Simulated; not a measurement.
LiMoN₂:
```
LiMoN2
1.0
    1.44589     0.83478     5.30861
   -1.44589     0.83478     5.30861
    0.00000    -1.66957     5.30861
Li Mo N
1 1 2
Cartesian
  0.00000   0.00000   9.34563
  0.00000   0.00000   6.59543
  0.00000   0.00000   2.49622
  0.00000   0.00000   0.05762
```

Relaxed with r²SCAN. Special points in fractions of this cell's reciprocal vectors: Γ (0.000, 0.000, 0.000); T (0.500, 0.500, 0.500); H2 (0.817, 0.183, 0.500); H0 (0.500, -0.183, 0.183); L (0.500, 0.000, 0.000); S0 (0.342, -0.342, 0.000); S2 (0.658, 0.000, 0.342); F (0.500, 0.000, 0.500).

List the band energies nearest the Fermi level at these points for DFT-r²SCAN with PAW potentials.

In eV from the Fermi level; about four levels below and three above (degenerate sets whole), none deeper than 8.9 eV; points with the same levels are listed once.

```tsv
k	below	above
Γ	-3.71 -3.71 -1.91 -1.91	0.05 1.47 4.20 4.20
T	-3.72 -3.72 -1.88 -1.88 -1.72	2.43 4.28 4.28
H2	-3.69 -3.43 -2.17 -1.22	0.11 2.33 5.69
L	-4.12 -3.83 -0.97 -0.63	0.32 3.88 4.05
S0	-3.73 -3.44 -2.06 -1.32	0.14 2.28 5.68
F	-4.03 -3.72 -1.40 -1.18	0.49 3.80 4.09
```

Space group R3m. The first step of the workflow began from a Materials Project structure, measured or hypothetical; the Crystallography Open Database copy checked does not list it. Whether it is the stable phase at ambient conditions was not checked. The r²SCAN relaxation kept the symmetry of its start; whether a distortion lowers the energy is not shown. The run is not spin-polarised. With an odd number of electrons in the cell and no spin polarisation, the count alone makes it a metal. Spin–orbit coupling is left out wherever it is not named.

Potentials: the later of the program's two PAW sets.
